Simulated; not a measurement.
ThAs in the WC-type structure

Level of theory: DFT, PBEsol, scalar-relativistic, no spin polarisation; plane waves to 420 eV with PAW datasets, 10×10×8 k-mesh, Gaussian smearing of 0.05 eV. The datasets are the program's generated set soft_2.

```
Th As
1.0
     3.98411    0.00000    0.00000
    -1.99206    3.45034    0.00000
     0.00000    0.00000    3.85283
Th As
1 1
Direct
  0.00000 0.00000 0.00000
  0.66667 0.33333 0.50000
```

This is a trial structure; measured cells of the compound in the Crystallography Open Database are in space group Fm-3m (rock salt).

Task: Which orbitals carry the states at the Fermi level, and how many states are there?

Result: Within 0.1 eV of it: Th 6d 71 %, Th 5f 15 % (shares among the projected shells). The density of states at the Fermi level is about 2 states/eV per cell, averaged over 0.3 eV.

Density of states (tetrahedra, averaged over 0.5 eV; states/eV per cell of 2 atoms; energy in eV from the Fermi level; projections on Löwdin-orthogonalised atomic orbitals, summed over sites):

| E | total | Th 5f | Th 6d | As 4p | Th 7s | Th 6p |
| --- | --- | --- | --- | --- | --- | --- |
| -5.10 | 0.0 | 0.0 | 0.0 | 0.0 | 0.0 | 0.0 |
| -4.60 | 0.1 | 0.0 | 0.0 | 0.1 | 0.0 | 0.0 |
| -4.10 | 1.5 | 0.0 | 0.5 | 0.7 | 0.2 | 0.0 |
| -3.60 | 2.0 | 0.1 | 0.6 | 1.0 | 0.2 | 0.0 |
| -3.10 | 1.1 | 0.0 | 0.4 | 0.6 | 0.1 | 0.0 |
| -2.60 | 1.5 | 0.1 | 0.5 | 0.8 | 0.0 | 0.0 |
| -2.10 | 2.5 | 0.2 | 0.8 | 1.4 | 0.0 | 0.1 |
| -1.60 | 2.9 | 0.3 | 0.7 | 1.7 | 0.0 | 0.1 |
| -1.10 | 0.5 | 0.0 | 0.1 | 0.3 | 0.0 | 0.0 |
| -0.60 | 0.8 | 0.1 | 0.5 | 0.1 | 0.0 | 0.0 |
| -0.10 | 1.7 | 0.2 | 1.2 | 0.1 | 0.1 | 0.0 |
| 0.40 | 1.2 | 0.2 | 0.7 | 0.1 | 0.1 | 0.0 |
| 0.90 | 1.9 | 1.0 | 0.6 | 0.1 | 0.1 | 0.0 |
| 1.40 | 4.6 | 3.3 | 1.0 | 0.1 | 0.1 | 0.0 |
| 1.90 | 7.1 | 6.0 | 0.8 | 0.1 | 0.0 | 0.0 |
| 2.40 | 9.0 | 8.4 | 0.5 | 0.1 | 0.0 | 0.0 |
| 2.90 | 5.8 | 5.0 | 0.7 | 0.1 | 0.0 | 0.0 |
| 3.40 | 1.6 | 0.7 | 0.8 | 0.1 | 0.0 | 0.0 |
| 3.90 | 1.6 | 0.5 | 0.8 | 0.1 | 0.1 | 0.0 |

The calculation's cell holds 27 valence electrons, an odd number. Without magnetic order each band takes two, so one stays part-filled and the crystal must be a metal. (Only strong correlation, outside this picture, could make a Mott insulator of it.) A formal count (Th⁴⁺, As³⁻) leaves 1 electron a formula unit beyond the anions' closed shells. It goes into the bands above the anion p states, which fits the metal found.

Spin–orbit coupling, which matters for such heavy elements, is left out. Spin polarisation wasn't tried.

A run of the PBEsol single point behind this (2 atoms in its input) took 9.6 s on 4 threads of Arm Neoverse V1. The command was `dft run input.yaml --threads 4 --pin off --max-ram 4096MiB --backend cpu --events-out ev --progress --plain --runs-dir out`. The host was shared with other jobs. The program was a development build.
